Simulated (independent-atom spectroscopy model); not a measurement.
# X-ray reflectivity of TaN / In / ZnO / CdTe / Si

Simulated: specular X-ray reflectivity by Parratt recursion with Névot-Croce roughness and Henke factors; no beam divergence or background; θ is the grazing angle of incidence, not 2θ. Photon energy 8047.8 eV; layers from the top.

| layer | density (g/cm³) | thickness (nm) | roughness of its top (nm) |
| --- | --- | --- | --- |
| TaN | 13.61 | 30.8 | 0.25 |
| In | 7.18 | 2.59 | 0.44 |
| ZnO | 4.93 | 1.7 | 0.57 |
| CdTe | 5.6 | 9.94 | 0.57 |
| Si | 2.33 | substrate | 0.84 |

```tsv
θ (°)	log₁₀ R
0.07	-0.01
0.09	-0.01
0.11	-0.02
0.13	-0.02
0.15	-0.02
0.17	-0.03
0.19	-0.03
0.21	-0.03
0.23	-0.04
0.25	-0.04
0.27	-0.05
0.29	-0.05
0.31	-0.06
0.33	-0.06
0.35	-0.07
0.37	-0.08
0.39	-0.10
0.41	-0.12
0.43	-0.15
0.45	-0.20
0.47	-0.35
0.49	-0.60
0.51	-0.66
0.53	-0.92
0.55	-1.14
0.57	-1.08
0.59	-1.12
0.61	-1.31
0.63	-1.60
0.65	-1.61
0.67	-1.43
0.69	-1.45
0.71	-1.71
0.73	-2.08
0.75	-1.94
0.77	-1.76
0.79	-1.79
0.81	-1.97
0.83	-2.17
0.85	-2.25
0.87	-2.24
0.89	-2.19
0.91	-2.14
0.93	-2.17
0.95	-2.35
0.97	-2.61
0.99	-2.62
1.01	-2.43
1.03	-2.35
1.05	-2.44
```

The reflectivity stays below one half from 0.47° on. Away from its ends the grid shows 5 minima deeper than 0.02 in log₁₀ R, and log₁₀ R is -2.4 at 1.05°.
